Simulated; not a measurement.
KLuS2 in space group R-3m (No. 166; Lu on 3b, K on 3a, S on 6c) under volume change, the unnamed program at the PBEsol level (PAW), shape and atoms relaxed at each volume.

```
V (Å³/atom)  E − E(relaxed) (meV/atom)  P (GPa)  gap on the k-mesh (eV)
-----------  -------------------------  -------  ----------------------
21.787                            35.3     5.72                    1.78
22.505                            14.8     3.49                    1.90
23.223                             3.5     1.60                    2.01
23.942                             0.0     0.00                    2.10
24.660                             3.1    -1.35                    2.19
25.378                            11.8    -2.49                    2.26
26.096                            25.2    -3.46                    2.33
```

What does a third-order Birch–Murnaghan fit give for V₀, B₀ and B′?

V₀ = 23.94 Å³/atom, B₀ = 48.9 GPa, B′ = 4.6.

How does the gap respond to pressure near equilibrium?

dE_g/d ln V ≈ 3.0 eV, so dE_g/dP = −(dE_g/d ln V)/B₀ ≈ -61 meV/GPa (for the gap sampled on this mesh).

The workflow started from an entry of the Crystallography Open Database (COD, 301 K). Its standing as an ambient phase is unchecked. Symmetry was held in the PBEsol relaxation; of distortions, only those at the zone centre were tested. Spin–orbit coupling is left out wherever it is not named.

Potentials: the later of the program's two PAW sets.
